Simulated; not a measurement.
**Li2Pt: what symmetry allows forces and stress to be**

```
Li Pt
1.0
     4.18600    0.00000    0.00000
    -2.09300    3.62518    0.00000
     0.00000    0.00000    2.66100
Li Pt
2 1
Direct
  0.33333 0.66667 0.50000
  0.66667 0.33333 0.50000
  0.00000 0.00000 0.05637
```

Level of theory: DFT PBE, scalar-relativistic, plane waves, PAW.

Cutoff 420 eV; k points 12×12×14 on the computed 3-atom cell (Γ-centred); Gaussian smearing, width 0.10 eV; no spin polarisation.

This distorted cell has space group P6mm, with 12 operations.

Question: Without a calculation: in which directions can each atom feel a force?

Answer: A force must be left unchanged by every operation that keeps its atom in place, so it lies in the space that those operations leave fixed. Atoms that the group maps onto each other feel forces of one size.
```csv
atom,site symmetry,operations at the site,equivalent to atom,allowed force (Cartesian)
Li1,3m.,6,1,"along (0.00, 0.00, 1.00)"
Li2,3m.,6,1,"along (0.00, 0.00, 1.00)"
Pt3,6mm,12,3,"along (0.00, 0.00, 1.00)"
```

That leaves 2 independent force components of 9, tied by 1 condition that the forces sum to zero, so 1 remains. A relaxation in this cell that keeps the symmetry moves the atoms in these directions alone.

Question: And the stress tensor?

Answer: It must be invariant under the point group, which leaves 2 independent components: yz, xz, xy vanish; xx = yy.

Question: Do the computed values obey this?

Answer: Yes. Forces (eV/Å):
```
Li1  0.000  0.000  0.139
Li2  0.000  0.000  0.139
Pt3  0.000  0.000 -0.279
```

Stress (GPa, compression positive, xx yy zz yz xz xy): 1.41 1.41 1.43 0.00 0.00 0.00. The program imposes the same operations on density, forces and stress, so this confirms the analysis and is no independent test of the calculation.

Spin–orbit coupling is left out, which can shift energies with elements as heavy as these.

Time and hardware: the PBE single point behind this (3 atoms in its input) needed 6.8 s of wall time on one thread (processor not recorded). The program was a development build.
